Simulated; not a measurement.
A starting guess for Y:

```
CELL_PARAMETERS angstrom
      3.65000     0.00000     0.00000
     -1.82500     3.16099     0.00000
      0.00000     0.00000     5.73415
ATOMIC_POSITIONS crystal
  Y  0.33333 0.66667 0.75000
  Y  0.66667 0.33333 0.25000
```

### Question
What pressure does PBE+D3(BJ) (plane waves, PAW) find here?

### Answer
-2.0 GPa.

### Question
Cell and atoms are relaxed under the start's symmetry. What changes?

### Answer
The volume shrinks by 4.8 % and the energy changes by -11 meV/atom; space group P6_3/mmc. Structure at the end of this first relaxation, on a coarse k-mesh:
```
CELL_PARAMETERS angstrom
      3.60830     0.00000     0.00000
     -1.80415     3.12488     0.00000
      0.00000     0.00000     5.58290
ATOMIC_POSITIONS crystal
  Y  0.33333 0.66667 0.75000
  Y  0.66667 0.33333 0.25000
```

Symmetry was held in the PBE+D3(BJ) relaxation. No spin polarisation was allowed. The pairwise dispersion correction was not fitted to metals.

Potentials: the earlier of the program's two PAW sets.
